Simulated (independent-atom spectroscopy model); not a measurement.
# Cs₂RbAsF₆: ion backscattering

Material: Cs₂RbAsF₆, density 4.068 g/cm³ (from a DFT-relaxed cell). Calculated for a thin film: kinematic factor at the mean atomic weight, Rutherford cross section in the laboratory frame with L'Ecuyer screening, area = atoms × cross section. Energy loss, isotope splitting and nuclear resonances are left out, resolution is ideal, and atoms about as light as the ion give no peak.

Conditions: 1 MeV ⁴He ions, scattering angle 160°.

| energy (keV) | assignment | relative intensity | kinematic factor | cross section (b/sr) |
| --- | --- | --- | --- | --- |
| 436 | F | 7.5 | 0.4360 | 0.409 |
| 813 | As | 18.1 | 0.8126 | 5.90 |
| 834 | Rb | 22.8 | 0.8338 | 7.42 |
| 890 | Cs | 100.0 | 0.8897 | 16.3 |

Q: How do the shares of the listed intensity compare with the atomic fractions?

A: Cs: 67.4 % of the intensity, 20.0 % of the atoms; Rb: 15.3 % of the intensity, 10.0 % of the atoms; As: 12.2 % of the intensity, 10.0 % of the atoms; F: 5.1 % of the intensity, 60.0 % of the atoms. The Rutherford cross section grows roughly as Z².
